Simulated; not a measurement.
Input:

Input:
```yaml
crystal:
  lattice:
    - [0.0, 3.8834770077, 3.8834770077]
    - [3.8834770077, 0.0, 3.8834770077]
    - [3.8834770077, 3.8834770077, 0.0]
  atoms:
    - { symbol: Na, position: [0.25, 0.25, 0.25] }
    - { symbol: Na, position: [0.75, 0.75, 0.75] }
    - { symbol: Na, position: [0.5, 0.5, 0.5] }
    - { symbol: Cd, position: [0.0, 0.0, 0.0] }
kpoints:
  mp_grid: { grid: [9, 9, 9] }
  band_path:
    path:
      - [[0.0, 0.0, 0.0], [0.5, 0.0, 0.5], [0.625, 0.25, 0.625]]  # Γ-X-U
      - [[0.375, 0.375, 0.75], [0.0, 0.0, 0.0], [0.5, 0.5, 0.5], [0.5, 0.25, 0.75], [0.5, 0.0, 0.5]]  # K-Γ-L-W-X
    npoints: 18
hamiltonian:
  xc: r2scan
  pseudopotentials: { kind: paw }
scf:
  n_extra_bands: 8
  convergence: { dr2_threshold: 0.0000000001 }
  occupations: { method: gaussian, width: 0.1 }
checkpoint: { write: metal.run }
output:
  forces: true
  stress: true
  eigenvalues: true
  cutoff_correction: 700 eV
  dos:
    e_range: [-15.0, 12.0]
    de: 0.05
    nscf_kmesh: { grid: [14, 14, 14] }
    projected: { site_lists: { cell: [Cd, Na] } }
```

Output (shortened):

```
Pseudopotential: Na, paw, valence charge 9
Pseudopotential: Cd, paw, valence charge 20
Functional definition: r2SCAN
Crystal: 4 atoms, lattice volume = 117.136 Å³
Basis set: ecut = 500 eV, 2975 PW (Γ), exchange–correlation on 180×180×180 points (64 copies of the dense FFT grid, shifted against one another)
Bands: 32, of which v1, the nominal top of the filled ones, is band 24 counted from 1 (23 counted from 0)
Symmetry: 48 space group operations
Space group: Fm-3m (ITA 225), of the structure as read, at distance tolerance 4.9e-5 Å
k-points: 35 of 729
SCF iter   1: F=—  HF=-12734.142714 eV  |F-HF|=—  |Δ(HF+E_count)|=         —  Δρ=7.38e-3  dr2=3.29e-2  dr2_τ=3.65e-3  ethr=1.77e-3  ⟨swp⟩=6.5  Hψ=4626  notcnv=0  defer=11
preconditioner: auto → Resta (q_TF=auto, 2.343 Å⁻¹)
SCF iter   2: F=—  HF=-12734.134460 eV  |F-HF|=—  |Δ(HF+E_count)|=   8.25e-3  Δρ=2.41e-3  dr2=4.21e-3  dr2_τ=9.56e-4  ethr=7.01e-5  ⟨swp⟩=2.0  Hψ=2285  notcnv=0  defer=95
SCF iter   3: F=—  HF=-12734.134910 eV  |F-HF|=—  |Δ(HF+E_count)|=   4.50e-4  Δρ=6.62e-4  dr2=3.47e-4  dr2_τ=4.58e-5  ethr=8.96e-6  ⟨swp⟩=2.0  Hψ=1701  notcnv=0  defer=95
SCF iter   4: F=—  HF=-12734.135176 eV  |F-HF|=—  |Δ(HF+E_count)|=   2.66e-4  Δρ=1.10e-4  dr2=1.67e-5  dr2_τ=8.54e-7  ethr=7.38e-7  ⟨swp⟩=2.0  Hψ=1229  notcnv=0  defer=95
SCF iter   5: F=—  HF=-12734.135179 eV  |F-HF|=—  |Δ(HF+E_count)|=   3.36e-6  Δρ=5.09e-5  dr2=2.92e-6  dr2_τ=1.01e-7  ethr=3.56e-8  ⟨swp⟩=2.0  Hψ=1808  notcnv=0  defer=95
SCF iter   6: F=—  HF=-12734.135220 eV  |F-HF|=—  |Δ(HF+E_count)|=   4.14e-5  Δρ=1.04e-5  dr2=9.19e-8  dr2_τ=8.72e-9  ethr=6.21e-9  ⟨swp⟩=2.1  Hψ=1823  notcnv=0  defer=95
SCF iter   7: F=—  HF=-12734.135220 eV  |F-HF|=—  |Δ(HF+E_count)|=   5.22e-8  Δρ=1.51e-6  dr2=3.54e-9  dr2_τ=1.56e-10  ethr=1.95e-10  ⟨swp⟩=3.0  Hψ=1862  notcnv=0  defer=95
SCF iter   8: F=—  HF=-12734.135220 eV  |F-HF|=—  |Δ(HF+E_count)|=   2.11e-9  Δρ=4.59e-7  dr2=1.59e-10  dr2_τ=1.56e-12  ethr=7.53e-12  ⟨swp⟩=2.0  Hψ=1606  notcnv=0  defer=95
SCF iter   9: F=-12734.135220 eV  HF=-12734.135220 eV  |F-HF|=3.64e-12  |Δ(HF+E_count)|=  5.46e-12  Δρ=9.31e-8  dr2=1.57e-11  dr2_τ=5.21e-13  ethr=1.00e-12  ⟨swp⟩=9.1  Hψ=5407  notcnv=0
SCF 1 converged in 9 iterations: F = -12734.135220 eV  dr2 = 1.57e-11
NSCF: frozen V_eff on 110 k-points
NSCF: frozen V_eff on 104 k-points
SCF converged after 9 iterations
Free energy (F): -12734.135220 eV
Harris-Foulkes:  -12734.135220 eV  (|F-HF|=3.64e-12)
Internal energy: -12734.127546 eV  (E = F + TS)
E sigma→0 (E₀):  -12734.131383 eV
Entropy (-TS):   -0.007674 eV (-1.919 meV/atom)
Estimated correction to a cutoff of 700 eV: -0.004516 eV
Fermi energy:    4.550998 eV
--- Per-component energies (eV) ---
  E_band       = -1291.030512
  E_kinetic    = 866.497047
  E_local      = -8076.565900  (includes V_loc(G=0)·N_el)
  E_nonlocal   = 380.114691
  E_hartree    = 3316.507117
  E_xc         = -276.401227
  E_vxc        = -409.708907  (∫ρ·V_xc dr)
  E_paw        = -4907.439542  (= ΣΔE_a)
  E_vpaw       = -717.193213  (= ΣTr[D̂ρ^β])
  E_aug_tail   = 0.000007  (compensation charges beyond the density's cutoff)
  E_vtau       = 32.811458  (kinetic-family band-sum trace: ∫τ·v_τ [+ j·A + Jᵃ·Aᵃ] dr)
  E_ewald      = -4036.196166
  E_core_change = -0.643573  (= ΣΔE_core)
  E_smearing   = -0.007674  (= −TS)
  E_closure    =  0.000000  (closes the sum)
  Σ components = -12734.135220   (vs F -12734.135220, Δ=0.00e0)
  [band-id]    e_kinetic+e_local+e_nonlocal+2·e_hartree+e_vxc+e_vpaw+e_augmentation_tail+e_vtau = -1291.030583   (vs E_band -1291.030512, Δ=-7.12e-5)
--- Forces (eV/Å), atoms counted from 1 ---
  atom   1  Na     0.00000000     0.00000000     0.00000000
  atom   2  Na     0.00000000     0.00000000     0.00000000
  atom   3  Na     0.00000000     0.00000000     0.00000000
  atom   4  Cd     0.00000000     0.00000000     0.00000000
  max |Σ_I F_I| component: 1.16e-17 eV/Å
--- Stress (GPa, compression-positive) ---
       -0.000117       0.000000       0.000000
        0.000000      -0.000117       0.000000
        0.000000       0.000000      -0.000117
  P = ⅓ Tr σ = -0.0001 GPa (-0.001 kbar)
--- Band table (eV; the first three rows and the last of 35) ---
  k-point 0: bands = ["-101.2006", "-61.3268", "-61.3268", "-61.3268", "-51.0499", "-50.6974", "-50.6963", "-21.4652", "-21.4652", "-21.4652", "-21.1193", "-21.1193", "-21.1193", "-21.1072", "-21.1072", "-21.1072", "-4.5187", "-4.5187", "-4.5187", "-4.4944", …
  k-point 1: bands = ["-101.2006", "-61.3268", "-61.3268", "-61.3268", "-51.0499", "-50.6973", "-50.6963", "-21.4653", "-21.4653", "-21.4653", "-21.1190", "-21.1190", "-21.1188", "-21.1078", "-21.1075", "-21.1075", "-4.5186", "-4.5176", "-4.5176", "-4.4943", …
  k-point 2: bands = ["-101.2006", "-61.3268", "-61.3268", "-61.3268", "-51.0499", "-50.6972", "-50.6964", "-21.4655", "-21.4655", "-21.4654", "-21.1179", "-21.1179", "-21.1175", "-21.1095", "-21.1085", "-21.1085", "-4.5186", "-4.5152", "-4.5152", "-4.4938", …
  k-point 34: bands = ["-101.2006", "-61.3268", "-61.3268", "-61.3268", "-51.0499", "-50.6969", "-50.6968", "-21.4665", "-21.4658", "-21.4654", "-21.1214", "-21.1194", "-21.1139", "-21.1119", "-21.1067", "-21.1065", "-4.5172", "-4.5126", "-4.5013", "-4.5006", …
```

Cost: about 70 core-seconds (a rough figure) on shared cores.

The workflow started from a Materials Project entry (that database holds measured and hypothetical structures alike); the Crystallography Open Database copy checked does not list it. With Na and Cd taken as one species the cell has the higher symmetry Im-3m, so it may be an ordered model of a mixed-site phase. Whether it is the stable phase at ambient conditions was not checked. The cell was relaxed with r²SCAN under the symmetry of its start; its stability against distortions is not shown here. Scalar-relativistic: spin–orbit coupling is off unless named, which matters more the heavier the elements.

Potentials: the later of the program's two PAW sets.

The program is a plane-wave DFT code.
